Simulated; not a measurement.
Input file for the program:

Input:
```yaml
crystal:
  lattice:
    - [3.635035, -2.39502, 0.0]
    - [3.635035, 2.39502, 0.0]
    - [0.0, 0.0, 9.79344]
  atoms:
    - { symbol: I, position: [0.8507, 0.1493, 0.8844] }
    - { symbol: I, position: [0.3507, 0.6493, 0.6156] }
    - { symbol: I, position: [0.1493, 0.8507, 0.1156] }
    - { symbol: I, position: [0.6493, 0.3507, 0.3844] }
kpoints:
  mp_grid: { grid: [6, 6, 3] }
hamiltonian:
  xc: r2scan
  pseudopotentials: { kind: paw }
scf:
  occupations: { method: gaussian, width: 0.05 }
relax:
  f_tol: 0.02
  max_steps: 150
  cell: {}
output: { eigenvalues: true }
```

Output (shortened):

```
Pseudopotential: I, paw, valence charge 17
Functional definition: r2SCAN
Crystal: 4 atoms, lattice volume = 170.523 Å³
Basis set: ecut = 500 eV, 4299 PW (Γ), exchange–correlation on 128×128×288 points (64 copies of the dense FFT grid, shifted against one another)
Bands: 41, of which v1, the nominal top of the filled ones, is band 34 counted from 1 (33 counted from 0)
Symmetry: 8 space group operations
Space group: Cmce (ITA 64), of the structure as read, at distance tolerance 5.5e-5 Å
k-points: 26 of 108
SCF 1 converged in 7 iterations: F = -30112.017388 eV  dr2 = 1.15e-8
relax step   1: F+E_penalty+E_count = -30112.01738808 eV  Δ(F+E_penalty+E_count) = +0.000e0 eV  max|allowed force component| = 5.636e-1 eV/Å  Δτ_max = 0.0000 Å  P = +1.234 GPa  Ω = 170.523 Å³  (7 SCF iters, dr2 threshold 1.00e-7 eV, accepted)
Crystal: 4 atoms, lattice volume = 173.420 Å³
Basis set: ecut = 500 eV, 4387 PW (Γ), exchange–correlation on 128×128×288 points (64 copies of the dense FFT grid, shifted against one another)
SCF 2 converged in 6 iterations: F = -30112.073261 eV  dr2 = 1.06e-7
relax step   2: F+E_penalty+E_count = -30112.07326147 eV  Δ(F+E_penalty+E_count) = -5.587e-2 eV  max|allowed force component| = 1.166e-1 eV/Å  Δτ_max = 0.0638 Å  P = +0.084 GPa  Ω = 173.420 Å³  energy of the carried Pulay correction = -4.029e-4 eV  (6 SCF …
Crystal: 4 atoms, lattice volume = 174.421 Å³
Basis set: ecut = 500 eV, 4415 PW (Γ), exchange–correlation on 128×128×288 points (64 copies of the dense FFT grid, shifted against one another)
SCF 3 converged in 5 iterations: F = -30112.085413 eV  dr2 = 1.92e-7
relax step   3: F+E_penalty+E_count = -30112.08541266 eV  Δ(F+E_penalty+E_count) = -1.215e-2 eV  max|allowed force component| = 2.942e-2 eV/Å  Δτ_max = 0.0427 Å  P = -0.095 GPa  Ω = 174.421 Å³  energy of the carried Pulay correction = -5.406e-4 eV  (5 SCF …
Crystal: 4 atoms, lattice volume = 172.955 Å³
Basis set: ecut = 500 eV, 4375 PW (Γ), exchange–correlation on 128×128×288 points (64 copies of the dense FFT grid, shifted against one another)
SCF 4 converged in 5 iterations: F = -30112.089255 eV  dr2 = 6.19e-8
relax step   4: F+E_penalty+E_count = -30112.08925479 eV  Δ(F+E_penalty+E_count) = -3.842e-3 eV  max|allowed force component| = 2.036e-2 eV/Å  Δτ_max = 0.0149 Å  P = +0.152 GPa  Ω = 172.955 Å³  energy of the carried Pulay correction = -3.387e-4 eV  (5 SCF …
Crystal: 4 atoms, lattice volume = 174.701 Å³
Basis set: ecut = 500 eV, 4443 PW (Γ), exchange–correlation on 128×128×288 points (64 copies of the dense FFT grid, shifted against one another)
SCF 5 converged in 5 iterations: F = -30112.090796 eV  dr2 = 2.88e-8
relax step   5: F+E_penalty+E_count = -30112.09079606 eV  Δ(F+E_penalty+E_count) = -1.541e-3 eV  max|allowed force component| = 9.754e-3 eV/Å  Δτ_max = 0.0095 Å  P = +0.071 GPa  Ω = 174.701 Å³  energy of the carried Pulay correction = -5.789e-4 eV  (5 SCF …
Crystal: 4 atoms, lattice volume = 176.633 Å³
Basis set: ecut = 500 eV, 4489 PW (Γ), exchange–correlation on 128×128×288 points (64 copies of the dense FFT grid, shifted against one another)
SCF 6 converged in 6 iterations: F = -30112.091429 eV  dr2 = 2.42e-9
relax step   6: F+E_penalty+E_count = -30112.09142874 eV  Δ(F+E_penalty+E_count) = -6.327e-4 eV  max|allowed force component| = 2.628e-3 eV/Å  Δτ_max = 0.0070 Å  P = +0.007 GPa  Ω = 176.633 Å³  energy of the carried Pulay correction = -8.419e-4 eV  (6 SCF …
Crystal: 4 atoms, lattice volume = 176.958 Å³
Basis set: ecut = 500 eV, 4505 PW (Γ), exchange–correlation on 128×128×288 points (64 copies of the dense FFT grid, shifted against one another)
SCF 7 converged in 7 iterations: F = -30112.091476 eV  dr2 = 1.08e-11
relax step   7: F+E_penalty+E_count = -30112.09147614 eV  Δ(F+E_penalty+E_count) = -4.740e-5 eV  max|allowed force component| = 8.879e-4 eV/Å  Δτ_max = 0.0017 Å  P =  0.000 GPa  Ω = 176.958 Å³  energy of the carried Pulay correction = -8.859e-4 eV  (7 SCF iters, accepted)
Crystal: 4 atoms, lattice volume = 177.014 Å³
Basis set: ecut = 500 eV, 4497 PW (Γ), exchange–correlation on 128×128×288 points (64 copies of the dense FFT grid, shifted against one another)
SCF 8 converged in 7 iterations: F = -30112.091511 eV  dr2 = 5.04e-12
relax step   8: F+E_penalty+E_count = -30112.09151068 eV  Δ(F+E_penalty+E_count) = -3.454e-5 eV  max|allowed force component| = 4.087e-4 eV/Å  Δτ_max = 0.0014 Å  P = -0.003 GPa  Ω = 177.014 Å³  energy of the carried Pulay correction = -8.934e-4 eV  (7 SCF iters, accepted)
Crystal: 4 atoms, lattice volume = 177.014 Å³
Basis set: ecut = 500 eV, 4497 PW (Γ), exchange–correlation on 144×144×288 points (64 copies of the dense FFT grid, shifted against one another)
SCF 9 converged in 6 iterations: F = -30112.092750 eV  dr2 = 7.28e-12
relax step   9: F+E_penalty+E_count = -30112.09275004 eV  Δ(F+E_penalty+E_count) = -1.239e-3 eV  max|allowed force component| = 4.244e-4 eV/Å  Δτ_max = 0.0000 Å  P = -0.001 GPa  Ω = 177.014 Å³  stress off target by 1.39e-2 GPa  SCF on the basis re-selected at …
SCF converged after 6 iterations
Free energy (F): -30112.092750 eV
Harris-Foulkes:  -30112.092750 eV  (|F-HF|=1.46e-11)
Internal energy: -30112.092750 eV  (E = F + TS)
E sigma→0 (E₀):  -30112.092750 eV
Fermi energy:    4.795601 eV
--- Per-component energies (eV) ---
  E_band       = -1680.319530
  E_kinetic    = 751.513939
  E_local      = -8370.360215  (includes V_loc(G=0)·N_el)
  E_nonlocal   = -367.574624
  E_hartree    = 4263.544484
  E_xc         = -481.551257
  E_vxc        = -556.133013  (∫ρ·V_xc dr)
  E_paw        = -19347.906965  (= ΣΔE_a)
  E_vpaw       = -1697.708522  (= ΣTr[D̂ρ^β])
  E_aug_tail   = -0.000116  (compensation charges beyond the density's cutoff)
  E_vtau       = 32.854183  (kinetic-family band-sum trace: ∫τ·v_τ [+ j·A + Jᵃ·Aᵃ] dr)
  E_ewald      = -6560.050209
  E_core_change = 0.292212  (= ΣΔE_core)
  E_smearing   =  0.000000  (= −TS)
  E_closure    = 0.000000  (closes the sum)
  Σ components = -30112.092750   (vs F -30112.092750, Δ=0.00e0)
--- Forces (eV/Å), atoms counted from 1 ---
  atom   1  I      0.00000000    -0.00042439    -0.00039099
  atom   2  I      0.00000000    -0.00042439     0.00039099
  atom   3  I      0.00000000     0.00042439     0.00039099
  atom   4  I      0.00000000     0.00042439    -0.00039099
  max |Σ_I F_I| component: 5.20e-18 eV/Å
--- Stress (GPa, compression-positive) ---
       -0.008354       0.000000       0.000000
        0.000000      -0.008346       0.000000
        0.000000       0.000000       0.013931
  P = ⅓ Tr σ = -0.0009 GPa (-0.009 kbar)
--- Band table (eV; the first three rows and the last of 26) ---
  k-point 0: bands = ["-41.6865", "-41.6811", "-41.5993", "-41.5941", "-41.5770", "-41.5726", "-41.5527", "-41.5487", "-41.5126", "-41.5119", "-41.4884", "-41.4877", "-41.2290", "-41.2284", "-41.2273", "-41.2269", "-41.2264", "-41.2262", "-41.2240", …
  k-point 1: bands = ["-41.6852", "-41.6825", "-41.5979", "-41.5953", "-41.5761", "-41.5739", "-41.5515", "-41.5495", "-41.5124", "-41.5121", "-41.4882", "-41.4879", "-41.2288", "-41.2286", "-41.2271", "-41.2268", "-41.2265", "-41.2265", "-41.2236", …
  k-point 2: bands = ["-41.6861", "-41.6814", "-41.5990", "-41.5944", "-41.5767", "-41.5729", "-41.5525", "-41.5489", "-41.5125", "-41.5119", "-41.4884", "-41.4878", "-41.2289", "-41.2285", "-41.2271", "-41.2269", "-41.2264", "-41.2261", "-41.2240", …
  k-point 25: bands = ["-41.6852", "-41.6825", "-41.5979", "-41.5952", "-41.5761", "-41.5739", "-41.5515", "-41.5495", "-41.5124", "-41.5120", "-41.4882", "-41.4878", "-41.2286", "-41.2284", "-41.2270", "-41.2267", "-41.2265", "-41.2265", "-41.2235", …
--- Relaxed structure (8 steps of the walk, 8 accepted, 1 SCFs on fresh bases) ---
  F+E_penalty+E_count = -30112.09275004 eV   max|allowed force component| = 4.244e-4 eV/Å   (the final SCF, on the basis selected at the relaxed cell)
  cell:  # Å, volume = 177.0144 Å³
    - [3.8726348009674414, -2.32202646681761, -1.41999994961902e-17]
    - [3.8726348009674414, 2.32202646681761, -1.4199999496190225e-17]
    - [-3.8257360126097584e-17, 0.0, 9.842486607710622]
  atoms:
    - { symbol: I, position: [0.8442621237086987, 0.1557378762913012, 0.8799629978163019] }
    - { symbol: I, position: [0.3442621237086988, 0.6557378762913012, 0.6200370021836982] }
    - { symbol: I, position: [0.1557378762913012, 0.8442621237086987, 0.12003700218369798] }
    - { symbol: I, position: [0.6557378762913012, 0.3442621237086988, 0.379962997816302] }
```

Cost: around 2.8 core-minutes (rough) on shared cores.

Symmetry was held in the r²SCAN relaxation. A crystal of weakly bound molecules computed without a dispersion correction: the cell and the soft elastic constants depend strongly on that. Spin–orbit coupling is left out wherever it is not named.

Potentials: the later of the program's two PAW sets.

The program is a plane-wave DFT code.
